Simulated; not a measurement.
Relaxed MgF2 (space group Pa-3):

```yaml
crystal:
  lattice:
    - [4.86783, 0.00000, 0.00000]
    - [0.00000, 4.86783, 0.00000]
    - [0.00000, 0.00000, 4.86783]
  atoms:
    - { symbol: Mg, position: [0.00000, 0.50000, 0.50000] }
    - { symbol: Mg, position: [0.50000, 0.50000, 0.00000] }
    - { symbol: Mg, position: [0.50000, 0.00000, 0.50000] }
    - { symbol: Mg, position: [0.00000, 0.00000, 0.00000] }
    - { symbol: F, position: [0.34103, 0.15897, 0.84103] }
    - { symbol: F, position: [0.65897, 0.84103, 0.15897] }
    - { symbol: F, position: [0.15897, 0.84103, 0.34103] }
    - { symbol: F, position: [0.84103, 0.15897, 0.65897] }
    - { symbol: F, position: [0.84103, 0.34103, 0.15897] }
    - { symbol: F, position: [0.15897, 0.65897, 0.84103] }
    - { symbol: F, position: [0.65897, 0.65897, 0.65897] }
    - { symbol: F, position: [0.34103, 0.34103, 0.34103] }
```

A phonon eigenvector at Γ is frozen into this cell: atom i moves by Q times the vector below, so Q is the largest atomic displacement, in Å. The cell is held. It is one choice among 3 degenerate patterns.

```
atom       x       y       z
----  ------  ------  ------
F5    -0.219   0.223  -0.950
F6     0.219  -0.223   0.950
F7    -0.219   0.223   0.950
F8     0.219  -0.223  -0.950
F9     0.219   0.223  -0.950
F10   -0.219  -0.223   0.950
F11    0.219   0.223   0.950
F12   -0.219  -0.223  -0.950
```

Atoms not listed stay in place.

These are LDA (plane waves to 420 eV, PAW, scalar-relativistic) values and carry that method's errors. k mesh 6×6×6 (Γ-centred), Fermi-Dirac smearing 0.05 eV. E stands for the smeared free energy. MgF2 was relaxed with its symmetry unable to fall. This structure of MgF2 comes from the Materials Project and wasn't matched to a measured cell, so whether it has been observed is unchecked; the measured ambient cells at hand have space group No. 136. ΔE is measured from the undisplaced structure.

```csv
Q (Å),ΔE (meV/cell)
-0.2800,1349
-0.2333,924
-0.1867,585
-0.1400,326
-0.0933,withheld
-0.0467,36
0.0000,0
0.0467,36
0.0933,withheld
0.1400,326
0.1867,585
0.2333,924
0.2800,1349
```

### Question
Fit an even polynomial form (powers 2, 4) to the given rows and predict ΔE at Q = 0.0933.

### Answer
Least squares on the 11 given rows: ΔE = (16450)·Q² + (9710)·Q⁴, in meV/cell with Q in Å; root-mean-square residual 0.2 meV/cell. At 0.0933 the fit gives 144 meV/cell; the calculation gives 144 meV/cell, the same to the digits shown. The quadratic term alone would give 143 meV/cell.

(For displaced atoms, the force is minus the slope of the energy, and its curvature is a force constant, which sets phonon frequencies.)
